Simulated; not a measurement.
**How far is this Zn4SO3 from the hull?**

These are results of an electronic-structure code, DFT PBE, scalar-relativistic, plane waves, PAW, not measurements. All cells share a 420 eV cutoff and Γ-centred k meshes spaced at most about 0.3 Å⁻¹ (about 0.25 or finer for metals, 2π included). No spin polarisation.

The zero of energy is the elements' standard structures at the same level (O₂ as a molecule); no fitted shifts are applied.

Temperature and zero-point effects are left out. The reference form of S is held partly by dispersion forces, which this level lacks.

The competitors are the elements and 13 reference phases of this chemical system (from databases or known types, among them S3O4, S8O, SO2, SO3, SO4, Zn3S2O9, Zn5O12, ZnO), relaxed at the same level; other known phases may be missing.

The candidate was reached from: S and O ordered on wurtzite sites.

```cif
data_structure
_symmetry_space_group_name_H-M 'P 1'
_symmetry_Int_Tables_number 1
_cell_length_a 3.4237
_cell_length_b 3.4237
_cell_length_c 11.1012
_cell_angle_alpha 90.000
_cell_angle_beta 90.000
_cell_angle_gamma 120.000
_cell_volume 112.69
loop_
_atom_site_label
_atom_site_type_symbol
_atom_site_fract_x
_atom_site_fract_y
_atom_site_fract_z
_atom_site_occupancy
Zn1 Zn 0.66667 0.33333 0.03205 1
Zn2 Zn 0.66667 0.33333 0.49178 1
Zn3 Zn 0.00000 0.00000 0.26205 1
Zn4 Zn 0.00000 0.00000 0.72330 1
S1 S 0.00000 0.00000 0.93561 1
O1 O 0.66667 0.33333 0.21123 1
O2 O 0.66667 0.33333 0.67205 1
O3 O 0.00000 0.00000 0.44194 1
```

**Question.** Where does it stand against these competitors?

**Answer.** Not stable. Its formation energy is -1.176 eV/atom. The lowest competing mixture at this composition is this:

```json
{"phase": "ZnO", "space group": "P6_3mc (No. 186)", "source": "COD", "share of atoms": "0.7500", "ΔE_f (eV/atom)": "-1.424"}
{"phase": "ZnS", "space group": "F-43m (No. 216)", "source": "COD", "share of atoms": "0.2500", "ΔE_f (eV/atom)": "-0.822"}
```

The mixture lies at -1.274 eV/atom, and the candidate lies 98 meV/atom above it. The candidate matches no cell in the subsets of the Crystallography Open Database and the Materials Project at hand. It is metastable at best. Checks: no imaginary mode on a 3×3×1 q mesh.
